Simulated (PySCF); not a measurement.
A molecule or ion has these computed properties:

- orbital gap (PBE/def2-TZVPD, PySCF; gas phase, geometry PBE0-D3(BJ)/def2-TZVP) = 2.06 eV
- highest occupied level (PBE/def2-TZVPD, PySCF; gas phase, geometry PBE0-D3(BJ)/def2-TZVP) = -14.19 eV
- orbital gap (B3LYP/def2-TZVPD, PySCF; gas phase, geometry PBE0-D3(BJ)/def2-TZVP) = 3.94 eV
- highest occupied level (M06-2X/def2-TZVPD, PySCF; gas phase, geometry PBE0-D3(BJ)/def2-TZVP) = -16.67 eV
- orbital gap (M06-2X/def2-TZVPD, PySCF; gas phase, geometry PBE0-D3(BJ)/def2-TZVP) = 6.58 eV
- highest occupied level (B3LYP/def2-TZVPD, PySCF; gas phase, geometry PBE0-D3(BJ)/def2-TZVP) = -15.20 eV

Problem. Which substance is it?
(A) CH6OZr (SMILES C[O][ZrH3])
(B) C3H5+ (singlet cation, SMILES C=[C+]C)
(C) C3H3+ (singlet cation, SMILES C#C[CH2+])
(D) C2H8Si (SMILES C[SiH2]C)

Solution. C, C3H3+ (SMILES C#C[CH2+]). The others differ: C3H5+ (SMILES C=[C+]C) has orbital gap 3.36 eV (PBE/def2-TZVPD, PySCF) and orbital gap 8.03 eV (M06-2X/def2-TZVPD, PySCF; gas phase, geometry TPSSh-D3(BJ)/def2-TZVP); C2H8Si (SMILES C[SiH2]C) has orbital gap 7.19 eV (PBE/def2-TZVPD, PySCF; gas phase, geometry r2SCAN-D4/def2-SVP) and orbital gap 8.62 eV (B3LYP/def2-TZVPD, PySCF; gas phase, geometry B3LYP-D3(BJ)/def2-SVP); CH6OZr (SMILES C[O][ZrH3]) has highest occupied level -6.57 eV (PBE/def2-TZVPD, PySCF; gas phase, geometry B3LYP-D3(BJ)/def2-SVP) and orbital gap 3.97 eV (PBE/def2-TZVPD, PySCF; gas phase, geometry B3LYP-D3(BJ)/def2-SVP).
